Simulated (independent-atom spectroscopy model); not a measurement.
Mn₃As: microprobe k-ratios

Material: Mn₃As, density 6.597 g/cm³ (from a DFT-relaxed cell). k-ratios are calculated against notional pure-element standards by Monte Carlo with 8000 tracks; absorption is included, secondary fluorescence is not, and H to Be give no line.

Beam 15 keV at normal incidence, take-off angle 52.5°.

```
 line  mass share (%)  k-ratio  k / mass fraction  escaping fraction  mean depth (nm)
Mn Kα            68.7    0.695               1.01               0.98              210
As Lα            31.3    0.199               0.64               0.52              270
```

Run: 0.75 s of CPU time on 1 thread of Intel(R) Xeon(R) Processor @ 2.60GHz (shared host), peak memory 0.87 GiB. The time includes the standards where they had not yet been cached.
